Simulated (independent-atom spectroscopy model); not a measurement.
## X-ray reflectivity of Ti / GaAs

Simulated: specular X-ray reflectivity by Parratt recursion with Névot-Croce roughness and Henke factors; no beam divergence or background; θ is the grazing angle of incidence, not 2θ. Photon energy 17479.3 eV; layers from the top.

| layer | density (g/cm³) | thickness (nm) | roughness of its top (nm) |
| --- | --- | --- | --- |
| Ti | 4.49 | 6.34 | 0.91 |
| GaAs | 5.32 | substrate | 0.62 |

| θ (°) | log₁₀ R |
| --- | --- |
| 0.1 | -0.02 |
| 0.15 | -0.51 |
| 0.2 | -1.87 |
| 0.25 | -2.43 |
| 0.3 | -2.70 |
| 0.35 | -3.01 |
| 0.4 | -3.41 |
| 0.45 | -3.92 |
| 0.5 | -4.48 |
| 0.55 | -4.79 |
| 0.6 | -4.88 |
| 0.65 | -5.07 |
| 0.7 | -5.42 |
| 0.75 | -5.97 |
| 0.8 | -6.86 |
| 0.85 | -7.45 |
| 0.9 | -7.08 |
| 0.95 | -7.11 |
| 1 | -7.39 |
| 1.05 | -7.89 |
| 1.1 | -8.63 |

The reflectivity stays below one half from 0.15° on. Away from its ends the grid shows 1 minimum deeper than 0.02 in log₁₀ R, and log₁₀ R is -8.6 at 1.1°.
